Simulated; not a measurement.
BeSnN$_{2}$ in space group R-3m (No. 166; Sn on 3b, Be on 3a, N on 6c), the unnamed program at the PBEsol level (PAW), all energies at zero smearing, with the estimated change up to a 700 eV cutoff added, with one set of potentials and settings (totals compare only within such a set). Cell of 4 atoms (1 Sn, 1 Be, 2 N): -6797.838 eV.

```json
[
 {"element": "Sn", "reference phase": "I4_1/amd, 2 atoms in the cell", "E (eV/atom)": "-5949.7830"},
 {"element": "Be", "reference phase": "P6_3/mmc, 2 atoms in the cell", "E (eV/atom)": "-90.3483"},
 {"element": "N", "reference phase": "P2_13, 8 atoms in the cell", "E (eV/atom)": "-378.4882"}
]
```

Formation energy per atom, worked out: (-6797.838 − 1×(-5949.7830) − 1×(-90.3483) − 2×(-378.4882))/4 = -0.183 eV/atom (-18 kJ per mol of atoms), at 0 K, without zero-point energy or fitted corrections.

The start of the workflow was typed in or built on a structure type; neither database checked (COD, Materials Project) lists it. Its standing as an ambient phase is unchecked. The cell was relaxed with PBEsol under the symmetry of its start; its stability against distortions is not shown here. The references are the lowest solids computed at this level, not always the standard phases (solids in place of the gases). Spin–orbit coupling is left out wherever it is not named.

Potentials: the later of the program's two PAW sets.
